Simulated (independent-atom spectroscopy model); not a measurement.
# Ba₃CaRu₂O₉: electron backscattering and penetration

Material: Ba₃CaRu₂O₉, density 5.75 g/cm³ (from a DFT-relaxed cell). Monte Carlo simulation with 6000 electron tracks, free-atom Dirac elastic cross sections and the Joy-Luo stopping power; no straggling, secondaries or channelling.

Beam tilt 60° from the normal.

| beam (keV) | backscatter coefficient | mean exit energy / beam energy | depth holding 99 % of tracks (nm) | median deposition depth (nm) | radius holding 90 % of exits (nm) |
| --- | --- | --- | --- | --- | --- |
| 10 | 0.53 | 0.78 | 470 | 120 | 290 |
| 20 | 0.55 | 0.79 | 1500 | 380 | 890 |
| 50 | 0.55 | 0.80 | 6700 | 1800 | 3900 |

Run: 2.3 s of CPU time on 1 thread of Intel(R) Xeon(R) Processor @ 2.60GHz (shared host), peak memory 0.87 GiB.
